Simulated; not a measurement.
Li₂ZrO₃:
```
Li2ZrO3
1.0
    2.68496     4.51715     0.00000
   -2.68496     4.51715     0.00000
   -2.02295     0.00000     5.00258
Li Zr O
4 2 6
Direct
  0.25864   0.25864   0.25000
  0.74136   0.74136   0.75000
  0.57500   0.57500   0.25000
  0.42500   0.42500   0.75000
  0.90865   0.90865   0.25000
  0.09135   0.09135   0.75000
  0.50000   0.00000   0.00000
  0.00000   0.50000   0.50000
  0.84473   0.30662   0.98734
  0.15527   0.69338   0.01266
  0.30662   0.84473   0.51266
  0.69338   0.15527   0.48734
```

Relaxed with r²SCAN. Special points in fractions of this cell's reciprocal vectors: Γ (0.000, 0.000, 0.000); Y (0.500, 0.500, 0.000); M (0.500, 0.500, 0.500); A (0.000, 0.000, 0.500); L2 (0.000, 0.500, 0.500); V2 (0.000, 0.500, 0.000).

### Question
List the band energies nearest the valence-band maximum at these points for the unnamed program at the r²SCAN level (PAW).

### Answer
In eV from the valence-band maximum; about four levels below and three above (degenerate sets whole), none deeper than 8.9 eV; points with the same levels are listed once.

| k | below | above |
|---|---|---|
| Γ | -0.23 -0.16 -0.12 0.00 | 5.58 5.70 5.83 |
| Y | -0.63 -0.55 -0.30 -0.02 | 4.47 5.88 6.09 |
| M | -0.56 -0.56 -0.35 -0.35 | 5.12 5.12 6.06 6.06 |
| A | -0.51 -0.51 -0.24 -0.24 | 5.98 5.98 6.12 6.12 |
| L2 | -0.58 -0.51 -0.31 -0.12 | 4.67 5.28 5.92 |
| V2 | -0.71 -0.39 -0.36 -0.13 | 5.49 5.64 5.98 |

Space group C2/c. The first step of the workflow began from a Materials Project structure, measured or hypothetical; the Crystallography Open Database files this formula in space group No. 15, but the cells were not matched. Whether it is the stable phase at ambient conditions was not checked. The cell was relaxed with r²SCAN under the symmetry of its start; its stability against distortions is not shown here. No spin polarisation was allowed. Scalar-relativistic: spin–orbit coupling is off unless named, which matters more the heavier the elements.

Potentials: the later of the program's two PAW sets.
